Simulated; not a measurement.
## Property card for two-dimensional MoAs$_{4}$Si$_{2}$

MoAs4Si2:
```xyz
7
Lattice="3.6175 0.0000 0.0000 -1.8088 3.1329 0.0000 0.0000 0.0000 46.0000" Properties=species:S:1:pos:R:3 pbc="T T F"
As     0.0000     2.0886    18.0369
Si     1.8088     1.0443    19.1509
As     1.8088     1.0443    21.5055
Mo     0.0000     0.0000    23.0000
As     1.8088     1.0443    24.4945
Si     1.8088     1.0443    26.8491
As     0.0000     2.0886    27.9631
```
Free-standing layer in the xy plane with vacuum along z and no interaction between images.

Method: PBE (plane waves, PAW). Lattice and atoms are relaxed at this level; other levels are named.

Structure:

In-plane lattice: a = 3.618 Å
Distance between the outermost nuclei: 9.93 Å

Electronic structure:

* **Band gap**: 0.60 eV (direct)
* **Valence-band maximum**: at K
* **Conduction-band minimum**: at K
* **Ionisation potential (Kohn–Sham)**: 4.83 eV
* **Electron affinity (Kohn–Sham)**: 4.23 eV
* **Electron effective mass, in the valley at K**: 0.53 mₑ
* **Hole effective mass, in the valley at K**: 0.42 mₑ
* **Electron effective mass with spin–orbit coupling, in the valley at K**: 0.43 mₑ
* **Hole effective mass with spin–orbit coupling, in the valley at K**: 0.34 mₑ
* **Gap with spin–orbit coupling**: 0.50 eV

Space group P-6m2 (MA2Z4 (prismatic core, outer Z over the empty site)-type). The layer was typed in or built on a layer type; whether it exists free-standing was not checked. Symmetry was held in the PBE relaxation; whether a distortion lowers the energy is not shown. The run is not spin-polarised. Spin–orbit coupling is left out wherever it is not named.

Potentials: the later of the program's two PAW sets.
